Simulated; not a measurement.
ScGe₂P₄:
```
CELL_PARAMETERS angstrom
      3.68618     0.00000     0.00000
     -1.84309     3.19232     0.00000
      0.00000     0.00000    46.00000
ATOMIC_POSITIONS crystal
  P  0.33333 0.66667 0.39382
  Ge 0.66667 0.33333 0.41669
  P  0.66667 0.33333 0.46687
  Sc 0.00000 0.00000 0.50000
  P  0.33333 0.66667 0.53313
  Ge 0.33333 0.66667 0.58331
  P  0.66667 0.33333 0.60618
```
The layer is periodic in x and y and isolated along z.

Relaxed with PBE.

### Question
Tabulate the total density of states from PBE in a plane-wave PAW code.

### Answer
States/eV per cell of 7 atoms, means over 0.25 eV bins, energy of the bin centre from the Fermi level.

| E (eV) | total |
|---|---|
| -7.85 | 0.00 |
| -7.60 | 3.73 |
| -7.35 | 2.20 |
| -7.10 | 1.49 |
| -6.85 | 1.22 |
| -6.60 | 1.09 |
| -6.35 | 1.06 |
| -6.10 | 1.55 |
| -5.85 | 1.61 |
| -5.60 | 0.44 |
| -5.35 | 0.52 |
| -5.10 | 1.10 |
| -4.85 | 0.00 |
| -4.60 | 0.43 |
| -4.35 | 1.00 |
| -4.10 | 2.85 |
| -3.85 | 3.61 |
| -3.60 | 4.93 |
| -3.35 | 4.57 |
| -3.10 | 3.57 |
| -2.85 | 4.85 |
| -2.60 | 4.89 |
| -2.35 | 4.61 |
| -2.10 | 3.90 |
| -1.85 | 3.96 |
| -1.60 | 4.07 |
| -1.35 | 6.03 |
| -1.10 | 5.95 |
| -0.85 | 8.27 |
| -0.60 | 5.96 |
| -0.35 | 1.35 |
| -0.10 | 1.39 |
| 0.15 | 1.56 |
| 0.40 | 0.83 |
| 0.65 | 0.60 |
| 0.90 | 1.38 |
| 1.15 | 1.47 |
| 1.40 | 1.71 |
| 1.65 | 3.89 |
| 1.90 | 1.93 |
| 2.15 | 3.89 |
| 2.40 | 3.92 |
| 2.65 | 6.34 |
| 2.90 | 5.07 |
| 3.15 | 4.69 |
| 3.40 | 5.47 |
| 3.65 | 8.71 |
| 3.90 | 8.19 |
| 4.15 | 5.20 |
| 4.40 | 3.47 |
| 4.65 | 3.11 |

Space group P-3m1 (MA2Z4 (octahedral core, outer Z over the far inner Z)-type). The layer was typed in or built on a layer type; whether it exists free-standing was not checked. The cell was relaxed with PBE under the symmetry of its start; its stability against distortions is not shown here. The workflow began spin-polarised and lost its moments. The result is non-magnetic. The cell computed holds only one Sc atom, so antiferromagnetic order between Sc atoms was not within reach. Scalar-relativistic: spin–orbit coupling is off unless named, which matters more the heavier the elements.

Potentials: the later of the program's two PAW sets.
